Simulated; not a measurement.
LaCoO$_{3}$:
```xyz
5
Lattice="3.7778 0.0000 0.0000 0.0000 3.7778 0.0000 0.0000 0.0000 3.7778" Properties=species:S:1:pos:R:3 pbc="T T T"
La     0.0000     0.0000     0.0000
Co     1.8889     1.8889     1.8889
O      1.8889     1.8889     0.0000
O      0.0000     1.8889     1.8889
O      1.8889     0.0000     1.8889
```
The run is spin-polarised; directions of the spins, atom by atom: 0 ↑ 0 0 0.

Relaxed with PBEsol. Special points in fractions of this cell's reciprocal vectors: Γ (0.000, 0.000, 0.000); X (0.000, 0.500, 0.000); M (0.500, 0.500, 0.000); R (0.500, 0.500, 0.500).

Question: List the band energies nearest the Fermi level at these points for DFT-PBEsol with PAW potentials.

Answer: In eV from the Fermi level; about four levels below and three above (degenerate sets whole), none deeper than 8.9 eV; points with the same levels are listed once.

```tsv
k	below	above
Γ ↑	-1.84 -1.84 -1.84 -1.58 -1.58	1.96 1.96 3.20
X ↑	-2.58 -1.56 -0.80 -0.80	0.66 2.90 3.19
M ↑	-0.97 -0.96 -0.96 -0.61	2.80 2.91 2.91
R ↑	-1.81 -1.81 -1.81 -0.45 -0.45 -0.45	2.81 2.81 3.08 3.08 3.08
Γ ↓	-1.62 -1.62 -1.62 -0.07 -0.07	2.00 2.00 3.20
X ↓	-2.62 -2.62 -1.55 -0.04	0.04 0.04 1.81
M ↓	-2.91 -2.91 -1.74 -0.04 -0.04	0.03 0.74 2.91 2.91
R ↓	-4.87 -4.87 -4.87 -1.72 -1.72 -1.72	0.46 0.46 0.46
```

Space group Pm-3m (cubic perovskite). The workflow started from an entry of the Crystallography Open Database (COD), which files this formula under 3 space groups. At ambient conditions LaCoO$_{3}$ is rhombohedral, with tilted octahedra; the cubic cell here is an idealised one. Symmetry was held in the PBEsol relaxation; its stability against distortions is not shown here. Magnetic state: ferromagnetic, the only order run, not a proven ground state. The cell computed holds one magnetic atom, so no antiferromagnetic order was within reach. No Hubbard U is applied. Real LaCoO$_{3}$ is a non-magnetic (low-spin) insulator at low temperature, so the metallic ferromagnet found here is not its ground state; semilocal functionals without U can close such a gap. Spin–orbit coupling is left out wherever it is not named.

Potentials: the later of the program's two PAW sets.
